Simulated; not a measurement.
ZrAg:
```xyz
4
Lattice="1.4378 -5.7019 0.0000 1.4378 5.7019 0.0000 0.0000 0.0000 4.6962" Properties=species:S:1:pos:R:3 pbc="T T T"
Zr     1.4378    -1.8613     1.1740
Ag     1.4378    -4.9042     1.1740
Zr     1.4378     1.8613     3.5221
Ag     1.4378     4.9042     3.5221
```

Relaxed with PBEsol. Special points in fractions of this cell's reciprocal vectors: Γ (0.000, 0.000, 0.000); Y (-0.500, 0.500, 0.000); C0 (-0.266, 0.734, 0.000); Σ0 (0.266, 0.266, 0.000); Z (0.000, 0.000, 0.500); A0 (0.266, 0.266, 0.500); E0 (-0.266, 0.734, 0.500); T (-0.500, 0.500, 0.500); S (0.000, 0.500, 0.000); R (0.000, 0.500, 0.500).

Question: List the band energies nearest the Fermi level at these points for PBEsol (plane waves, PAW).

Answer: In eV from the Fermi level; about four levels below and three above (degenerate sets whole), none deeper than 8.9 eV; points with the same levels are listed once.

```tsv
k	below	above
Γ	-1.53 -1.45 -0.72 -0.37	0.97 2.36 3.64
Y	-1.34 -0.74 -0.48 -0.30	1.55 3.69 3.69
C0	-1.51 -1.05 -0.49 -0.26	0.71 1.10 1.61
Z	-1.36 -1.36 -0.09 -0.09	0.56 0.56 2.87 2.87
A0	-1.57 -1.57 -1.32 -1.32	0.15 0.15 1.26 1.26
T	-2.46 -2.46 -0.57 -0.57	0.96 0.96 2.77 2.77
S	-1.57 -1.51 -0.24 -0.12	0.43 0.94 1.44
R	-1.57 -1.57 -1.19 -1.19	0.09 0.09 1.05 1.05
```

Space group Cmcm. The start of the workflow was typed in or built on a structure type; neither database checked (COD, Materials Project) lists it. COD files the formula under space group No. 129, so this cell is another polymorph or a model. Its standing as an ambient phase is unchecked. The cell was relaxed with PBEsol under the symmetry of its start; its stability against distortions is not shown here. The run is not spin-polarised. Scalar-relativistic: spin–orbit coupling is off unless named, which matters more the heavier the elements.

Potentials: the earlier of the program's two PAW sets. The files were generated under PBE; for other functionals the program regenerates the frozen cores, and for LDA and PBEsol the local potential too.
